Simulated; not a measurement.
In plane-wave PAW r²SCAN, LuIn₃ in the Cu3Au type structure (Pm-3m) relaxes to a = 4.561 Å. In has 12 nearest neighbours from 3.23 Å (cuboctahedral). Against the elements it lies at -0.43 eV/atom, with no fitted shifts.

Electronic character: metallic (no gap).

The first step of the workflow began from a Materials Project structure, measured or hypothetical; the Crystallography Open Database files this formula in space group No. 221, but the cells were not matched. Whether it is the stable phase at ambient conditions was not checked. Symmetry was held in the r²SCAN relaxation; its stability against distortions is not shown here. The references are the lowest solids computed at this level, not always the standard phases. Scalar-relativistic: spin–orbit coupling is off unless named, which matters more the heavier the elements.

Potentials: the later of the program's two PAW sets.
